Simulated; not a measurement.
SnO2 (rutile)

```cif
data_O4Sn2
_chemical_formula_sum 'Sn2 O4'
_space_group_name_H-M_alt 'P 1'
_space_group_IT_number 1
_cell_length_a 4.76916
_cell_length_b 4.76916
_cell_length_c 3.21202
_cell_angle_alpha 90.000
_cell_angle_beta 90.000
_cell_angle_gamma 90.000
loop_
_space_group_symop_operation_xyz
  'x, y, z'
loop_
_atom_site_label
_atom_site_type_symbol
_atom_site_fract_x
_atom_site_fract_y
_atom_site_fract_z
_atom_site_occupancy
Sn1 Sn 0.00000 0.00000 0.00000 1
Sn2 Sn 0.50000 0.50000 0.50000 1
O1 O 0.80628 0.80628 0.50000 1
O2 O 0.19372 0.19372 0.50000 1
O3 O 0.30628 0.69372 0.00000 1
O4 O 0.69372 0.30628 0.00000 1
```

Equation-of-state scan: isotropic scaling of the cell above, V₀ being its volume. The atoms relax within the cell's symmetry.

These are PBEsol (plane waves to 420 eV, PAW, scalar-relativistic) values and carry that method's errors. k mesh 6×6×8 (Γ-centred), Fermi-Dirac smearing 0.05 eV. The energy includes the smearing's −TS. Stress and pressure are positive under compression. SnO2 was relaxed with its symmetry unable to fall. The relaxation of SnO2 began in Imma and ended in P4_2/mnm (the file above lists all atoms in P 1). ΔE is measured from the relaxed starting cell.

### Question
Estimate the ΔE (meV/atom) and P (GPa) for V/V₀ = 0.955, 0.985, 1.015, 1.030, 1.045, 1.060.

### Answer
| V/V₀ | ΔE (meV/atom) | P (GPa) |
|---|---|---|
| 0.955 | 16.4 | 10.1 |
| 0.985 | 1.7 | 3.1 |
| 1.015 | 1.6 | -2.8 |
| 1.030 | 6.3 | -5.4 |
| 1.045 | 13.7 | -7.7 |
| 1.060 | 23.7 | -9.8 |

(Under strain, the slope of the energy per volume gives the stress and its curvature an elastic modulus.)
